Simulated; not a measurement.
Starting cell, hypothetical SnSe (zinc blende):

```yaml
crystal:
  lattice:
    - [0.00000, 6.77860, 6.77860]
    - [3.38930, 3.38930, 6.77860]
    - [3.38930, 3.38930, 0.00000]
  atoms:
    - { symbol: Se, position: [0.00000, 0.75000, 0.75000] }
    - { symbol: Se, position: [0.50000, 0.75000, 0.75000] }
    - { symbol: Sn, position: [0.00000, 0.00000, 0.00000] }
    - { symbol: Sn, position: [0.50000, 0.00000, 0.00000] }
```

The atoms are displaced by Q × the pattern below (from a DFPT mode at X = (0.5, 0.5, 0.0), largest move 1; Q in Å), at fixed cell. It is one choice among 2 degenerate patterns. (q is in reciprocal vectors of the primitive cell; the cell shown is doubled to hold the pattern.)

| atom | x | y | z |
|---|---|---|---|
| Se1 | 0.000 | 1.000 | 0.000 |
| Se2 | 0.000 | -1.000 | 0.000 |
| Sn3 | 0.137 | 0.000 | 0.000 |
| Sn4 | -0.137 | 0.000 | 0.000 |

Level of theory: PBE (plane waves to 420 eV, PAW, scalar-relativistic). k mesh 12×12×12 (Γ-centred), Fermi-Dirac smearing 0.05 eV. The energy includes the smearing's −TS. As the smearing reaches across the gap at some points, energies and forces of such displacements shift with the k mesh and the smearing. SnSe was placed on the zincblende prototype; in this space group it isn't among the measured cells at hand, so it is a hypothetical phase, unless it forms under other conditions; the measured ambient cells at hand have space group No. 62. SnSe was relaxed with its symmetry unable to fall. The zero of ΔE is the undisplaced structure.

### Question
What ΔE (meV/cell) and −dE/dQ from forces (eV/Å) does the calculation give at Q (Å) = -0.660, -0.550, -0.440, -0.330, -0.220, 0.110, 0.220, 0.550?

### Answer
```
Q (Å)   ΔE (meV/cell)  −dE/dQ from forces (eV/Å)
------  -------------  -------------------------
-0.660            105                      0.927
-0.550             22                      0.583
-0.440            -24                      0.256
-0.330            -37                     -0.004
-0.220            -27                     -0.151
0.110              -9                      0.147
0.220             -27                      0.151
0.550              22                     -0.583
```

(For displaced atoms, the force is minus the slope of the energy, and its curvature is a force constant, which sets phonon frequencies.)
